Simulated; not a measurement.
AcSb in the PtS-type structure

Method: PBE, scalar-relativistic; no spin polarisation; PAW, 600 eV, 6×6×6 k-mesh, Gaussian smearing of 0.05 eV. The datasets are the program's generated set soft_2.

```yaml
crystal:
  lattice:
    - [5.75502, 0.00000, 0.00000]
    - [0.00000, 5.75502, 0.00000]
    - [0.00000, 0.00000, 6.45380]
  atoms:
    - { symbol: Ac, position: [0.00000, 0.50000, 0.00000] }
    - { symbol: Ac, position: [0.50000, 0.00000, 0.50000] }
    - { symbol: Sb, position: [0.00000, 0.00000, 0.25000] }
    - { symbol: Sb, position: [0.00000, 0.00000, 0.75000] }
```

The structure was built from a prototype; whether the compound forms in it isn't claimed.

Q: Which orbitals carry the states at the Fermi level, and how many states are there?

A: Within 0.1 eV of it: Ac 6d 72 %, Ac 7s 13 %, Sb 5p 10 % (shares among the projected shells). The density of states at the Fermi level is about 3 states/eV per cell, averaged over 0.3 eV.

Density of states (tetrahedra, averaged over 0.3 eV; states/eV per cell of 4 atoms; energy in eV from the Fermi level; projections on Löwdin-orthogonalised atomic orbitals, summed over sites):

| E | total | Ac 5f | Ac 6d | Sb 5p | Ac 7s | Sb 5s |
| --- | --- | --- | --- | --- | --- | --- |
| -7.60 | 0.5 | 0.0 | 0.0 | 0.0 | 0.0 | 0.4 |
| -7.30 | 0.0 | 0.0 | 0.0 | 0.0 | 0.0 | 0.0 |
| -7.00 | 0.0 | 0.0 | 0.0 | 0.0 | 0.0 | 0.0 |
| -6.70 | 0.0 | 0.0 | 0.0 | 0.0 | 0.0 | 0.0 |
| -6.40 | 0.0 | 0.0 | 0.0 | 0.0 | 0.0 | 0.0 |
| -6.10 | 0.0 | 0.0 | 0.0 | 0.0 | 0.0 | 0.0 |
| -5.80 | 0.0 | 0.0 | 0.0 | 0.0 | 0.0 | 0.0 |
| -5.50 | 0.0 | 0.0 | 0.0 | 0.0 | 0.0 | 0.0 |
| -5.20 | 0.0 | 0.0 | 0.0 | 0.0 | 0.0 | 0.0 |
| -4.90 | 0.0 | 0.0 | 0.0 | 0.0 | 0.0 | 0.0 |
| -4.60 | 0.0 | 0.0 | 0.0 | 0.0 | 0.0 | 0.0 |
| -4.30 | 0.3 | 0.0 | 0.1 | 0.2 | 0.0 | 0.0 |
| -4.00 | 0.8 | 0.0 | 0.1 | 0.6 | 0.0 | 0.0 |
| -3.70 | 1.2 | 0.1 | 0.2 | 0.8 | 0.1 | 0.0 |
| -3.40 | 1.9 | 0.1 | 0.3 | 1.2 | 0.3 | 0.0 |
| -3.10 | 2.7 | 0.1 | 0.4 | 1.7 | 0.4 | 0.1 |
| -2.80 | 3.4 | 0.1 | 0.7 | 2.1 | 0.5 | 0.1 |
| -2.50 | 5.8 | 0.2 | 1.6 | 3.5 | 0.3 | 0.1 |
| -2.20 | 3.4 | 0.1 | 0.9 | 2.1 | 0.1 | 0.1 |
| -1.90 | 1.6 | 0.1 | 0.4 | 1.0 | 0.1 | 0.0 |
| -1.60 | 5.5 | 0.2 | 1.4 | 3.4 | 0.2 | 0.1 |
| -1.30 | 4.4 | 0.2 | 0.9 | 2.9 | 0.2 | 0.0 |
| -1.00 | 2.5 | 0.1 | 0.5 | 1.5 | 0.2 | 0.0 |
| -0.70 | 1.7 | 0.1 | 0.6 | 0.6 | 0.3 | 0.0 |
| -0.40 | 2.4 | 0.1 | 1.1 | 0.6 | 0.4 | 0.0 |
| -0.10 | 2.8 | 0.1 | 1.8 | 0.3 | 0.5 | 0.0 |
| 0.20 | 4.0 | 0.2 | 2.8 | 0.5 | 0.2 | 0.0 |
| 0.50 | 4.8 | 0.3 | 3.7 | 0.4 | 0.2 | 0.0 |
| 0.80 | 5.0 | 0.3 | 3.9 | 0.3 | 0.2 | 0.0 |
| 1.10 | 3.7 | 0.4 | 2.5 | 0.3 | 0.3 | 0.0 |
| 1.40 | 6.0 | 0.8 | 3.8 | 0.7 | 0.4 | 0.1 |
| 1.70 | 5.7 | 0.7 | 3.9 | 0.4 | 0.4 | 0.0 |
| 2.00 | 9.1 | 0.8 | 6.4 | 0.6 | 1.0 | 0.1 |
| 2.30 | 8.1 | 1.0 | 5.6 | 0.5 | 0.6 | 0.1 |
| 2.60 | 6.2 | 1.1 | 3.8 | 0.5 | 0.5 | 0.0 |
| 2.90 | 3.7 | 1.3 | 1.4 | 0.1 | 0.2 | 0.0 |
| 3.20 | 8.4 | 4.2 | 2.0 | 0.3 | 0.3 | 0.1 |
| 3.50 | 10.8 | 7.6 | 1.4 | 0.3 | 0.2 | 0.1 |
| 3.80 | 19.0 | 15.5 | 1.6 | 0.3 | 0.3 | 0.1 |
| 4.10 | 30.9 | 27.7 | 1.3 | 0.2 | 0.3 | 0.2 |

Scalar-relativistic only: spin–orbit splittings of the heavy atoms' levels are missing.

Timing: the PBE single point behind this (4 atoms in its input) took 86 s of wall time on 2 threads of Intel Xeon Platinum 8488C (Sapphire Rapids), with a peak memory of 2 GiB. Command: `dft run input.yaml --threads 2 --pin off --max-ram 3072MiB --backend cpu --events-out ev --progress --plain --runs-dir out`. The host was shared, and the program was a development build.
